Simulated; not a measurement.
Input file for the program:

Input:
```yaml
crystal:
  lattice:
    - [5.0843752105, 2.0187402829, 0.0]
    - [-5.0843752105, 2.0187402829, 0.0]
    - [-1.2794185505, 0.0, 6.4888875205]
  atoms:
    - { symbol: Y, position: [0.3798483472, 0.6201516528, 0.6780572485] }
    - { symbol: Y, position: [0.6201516528, 0.3798483472, 0.3219427515] }
    - { symbol: Al, position: [0.6933862232, 0.3066137768, 0.8679881846] }
    - { symbol: Al, position: [0.3066137768, 0.6933862232, 0.1320118154] }
    - { symbol: Al, position: [0.0, 0.0, 0.0] }
    - { symbol: Si, position: [0.9081726686, 0.0918273314, 0.358569839] }
    - { symbol: Si, position: [0.0918273314, 0.9081726686, 0.641430161] }
kpoints:
  mp_grid: { grid: [11, 11, 7] }
  band_path:
    path:
      - [[0.0, 0.0, 0.0], [0.2909439328, 0.2909439328, 0.0]]  # Γ-C
      - [[-0.2909439328, 0.7090560672, 0.0], [-0.5, 0.5, 0.0], [0.0, 0.0, 0.0], [-0.5, 0.5, 0.5], [-0.2787662275, 0.7212337725, 0.5]]  # C_2-Y_2-Γ-M_2-D
      - [[0.2787662275, 0.2787662275, 0.5], [0.0, 0.0, 0.5], [0.0, 0.0, 0.0]]  # D_2-A-Γ
      - [[0.0, 0.5, 0.5], [0.0, 0.0, 0.0], [0.0, 0.5, 0.0]]  # L_2-Γ-V_2
    npoints: 12
hamiltonian:
  xc: r2scan
  pseudopotentials: { paw: { folder: ./paw }, kind: paw }
scf:
  n_extra_bands: 14
  convergence: { dr2_threshold: 0.0000000001 }
  occupations: { method: gaussian, width: 0.05 }
checkpoint: { write: metal.run }
output:
  forces: true
  stress: true
  eigenvalues: true
  cutoff_correction: 700 eV
  dos:
    e_range: [-15.0, 12.0]
    de: 0.05
    nscf_kmesh: { grid: [17, 17, 10] }
    projected: { site_lists: { cell: [Al, Si, Y] } }
```

Output (shortened):

```
Pseudopotential: Y, paw, valence charge 11
Pseudopotential: Al, paw, valence charge 3
Pseudopotential: Si, paw, valence charge 4
Functional definition: r2SCAN
Crystal: 7 atoms, lattice volume = 133.204 Å³
Basis set: ecut = 500 eV, 3359 PW (Γ), exchange–correlation on 160×160×200 points (64 copies of the dense FFT grid, shifted against one another)
Bands: 34, of which v1, the nominal top of the filled ones, is band 20 counted from 1 (19 counted from 0)
Symmetry: 4 space group operations
Space group: C2/m (ITA 12), of the structure as read, at distance tolerance 5.1e-5 Å
k-points: 234 of 847
iter 1 solved again at ethr=2.98e-3 eV; its pass at ethr=3.10e-3 eV (dr2=1.16e0 eV) is discarded
SCF iter   1: F=—  HF=-10622.742617 eV  |F-HF|=—  |Δ(HF+E_count)|=         —  Δρ=2.46e-2  dr2=1.17e0  dr2_τ=3.82e-2  ethr=2.98e-3  ⟨swp⟩=1.6  Hψ=49503  notcnv=0
preconditioner: auto → Kerker (q_TF=auto, 2.223 Å⁻¹)
SCF iter   2: F=—  HF=-10622.943130 eV  |F-HF|=—  |Δ(HF+E_count)|=   2.01e-1  Δρ=1.66e-2  dr2=4.84e-1  dr2_τ=2.41e-3  ethr=2.98e-3  ⟨swp⟩=2.0  Hψ=11289  notcnv=0
SCF iter   3: F=—  HF=-10622.924636 eV  |F-HF|=—  |Δ(HF+E_count)|=   1.85e-2  Δρ=2.27e-3  dr2=7.91e-3  dr2_τ=2.31e-3  ethr=1.24e-3  ⟨swp⟩=3.4  Hψ=13885  notcnv=0
SCF iter   4: F=—  HF=-10622.924755 eV  |F-HF|=—  |Δ(HF+E_count)|=   1.20e-4  Δρ=6.66e-4  dr2=8.47e-4  dr2_τ=3.86e-5  ethr=2.03e-5  ⟨swp⟩=2.2  Hψ=11335  notcnv=0  defer=8
SCF iter   5: F=—  HF=-10622.924760 eV  |F-HF|=—  |Δ(HF+E_count)|=   4.28e-6  Δρ=1.12e-4  dr2=4.45e-5  dr2_τ=6.17e-7  ethr=2.17e-6  ⟨swp⟩=2.2  Hψ=9761  notcnv=0  defer=8
SCF iter   6: F=—  HF=-10622.924768 eV  |F-HF|=—  |Δ(HF+E_count)|=   8.45e-6  Δρ=3.06e-5  dr2=2.58e-6  dr2_τ=4.76e-8  ethr=1.14e-7  ⟨swp⟩=2.2  Hψ=9895  notcnv=0  defer=8
SCF iter   7: F=—  HF=-10622.924773 eV  |F-HF|=—  |Δ(HF+E_count)|=   5.07e-6  Δρ=6.66e-6  dr2=9.59e-8  dr2_τ=2.32e-9  ethr=6.61e-9  ⟨swp⟩=2.0  Hψ=10452  notcnv=0  defer=8
SCF iter   8: F=—  HF=-10622.924773 eV  |F-HF|=—  |Δ(HF+E_count)|=   4.91e-8  Δρ=1.81e-6  dr2=9.47e-9  dr2_τ=1.32e-9  ethr=2.46e-10  ⟨swp⟩=2.2  Hψ=11175  notcnv=0  defer=8
SCF iter  10: F=-10622.924773 eV  HF=-10622.924773 eV  |F-HF|=3.64e-12  |Δ(HF+E_count)|=  3.11e-10  Δρ=9.16e-8  dr2=1.02e-11  dr2_τ=9.95e-13  ethr=1.00e-12  ⟨swp⟩=4.9  Hψ=34010  notcnv=0
SCF 1 converged in 10 iterations: F = -10622.924773 eV  dr2 = 1.02e-11
NSCF: frozen V_eff on 112 k-points
NSCF: frozen V_eff on 774 k-points
SCF converged after 10 iterations
Free energy (F): -10622.924773 eV
Harris-Foulkes:  -10622.924773 eV  (|F-HF|=3.64e-12)
Internal energy: -10622.922076 eV  (E = F + TS)
E sigma→0 (E₀):  -10622.923425 eV
Entropy (-TS):   -0.002697 eV (-0.385 meV/atom)
Estimated correction to a cutoff of 700 eV: -0.004711 eV
Fermi energy:    9.902710 eV
--- Per-component energies (eV) ---
  E_band       = -165.766885
  E_kinetic    = 786.949811
  E_local      = -1323.211207  (includes V_loc(G=0)·N_el)
  E_nonlocal   = 124.728483
  E_hartree    = 476.704501
  E_xc         = -561.280089
  E_vxc        = -660.180277  (∫ρ·V_xc dr)
  E_paw        = -8124.712638  (= ΣΔE_a)
  E_vpaw       = -80.102411  (= ΣTr[D̂ρ^β])
  E_aug_tail   = 0.000042  (compensation charges beyond the density's cutoff)
  E_vtau       = 32.639666  (kinetic-family band-sum trace: ∫τ·v_τ [+ j·A + Jᵃ·Aᵃ] dr)
  E_ewald      = -2001.459883
  E_core_change = -0.641095  (= ΣΔE_core)
  E_smearing   = -0.002697  (= −TS)
  E_closure    = 0.000000  (closes the sum)
  Σ components = -10622.924773   (vs F -10622.924773, Δ=0.00e0)
  [band-id]    e_kinetic+e_local+e_nonlocal+2·e_hartree+e_vxc+e_vpaw+e_augmentation_tail+e_vtau = -165.766892   (vs E_band -165.766885, Δ=-7.12e-6)
--- Forces (eV/Å), atoms counted from 1 ---
  atom   1  Y     -0.00052074     0.00000000     0.00047840
  atom   2  Y      0.00052074     0.00000000    -0.00047840
  atom   3  Al    -0.00217702     0.00000000    -0.00147122
  atom   4  Al     0.00217702     0.00000000     0.00147122
  atom   5  Al     0.00000000     0.00000000     0.00000000
  atom   6  Si    -0.00418557     0.00000000    -0.00241114
  atom   7  Si     0.00418557     0.00000000     0.00241114
  max |Σ_I F_I| component: 0.00e0 eV/Å
--- Stress (GPa, compression-positive) ---
        0.004176       0.000000       0.001754
        0.000000       0.002092       0.000000
        0.001755       0.000000       0.006566
  P = ⅓ Tr σ = 0.0043 GPa (0.043 kbar)
--- Band table (eV; the first three rows and the last of 234) ---
  k-point 0: bands = ["-33.7575", "-33.7343", "-13.2837", "-13.2627", "-13.1461", "-13.1360", "-13.1254", "-13.1116", "-1.4740", "1.1827", "2.3657", "5.8045", "6.0742", "6.9477", "7.2547", "7.8185", "7.9918", "8.3467", "10.0237", "10.1388", "10.1904", …
  k-point 1: bands = ["-33.7573", "-33.7344", "-13.2805", "-13.2617", "-13.1471", "-13.1363", "-13.1292", "-13.1112", "-1.4027", "0.8633", "2.7182", "5.5479", "6.4579", "6.7874", "7.1817", "7.4422", "8.0322", "8.5454", "9.7867", "10.2671", "10.3676", …
  k-point 2: bands = ["-33.7570", "-33.7348", "-13.2747", "-13.2567", "-13.1525", "-13.1372", "-13.1361", "-13.1104", "-1.1999", "0.3216", "3.3599", "5.2910", "6.4527", "6.7795", "7.0522", "7.0564", "8.0768", "8.9209", "9.3299", "10.5658", "10.6522", …
  k-point 233: bands = ["-33.7485", "-33.7428", "-13.3083", "-13.2951", "-13.1578", "-13.1319", "-13.1191", "-13.0921", "-0.6171", "0.6329", "3.0088", "4.0435", "5.1875", "6.0922", "7.5603", "8.4571", "8.4981", "9.1837", "9.9933", "10.0588", "11.0436", …
```

Cost: around 6 core-minutes (rough) on shared cores.

The workflow started from a Materials Project entry (that database holds measured and hypothetical structures alike); the Crystallography Open Database files this formula in space group No. 12, but the cells were not matched. Whether it is the stable phase at ambient conditions was not checked. The r²SCAN relaxation kept the symmetry of its start; its stability against distortions is not shown here. No spin polarisation was allowed. Scalar-relativistic: spin–orbit coupling is off unless named, which matters more the heavier the elements.

Potentials: the earlier of the program's two PAW sets. The files were generated under PBE; for other functionals the program regenerates the frozen cores, and for LDA and PBEsol the local potential too.

The program is a plane-wave DFT code.
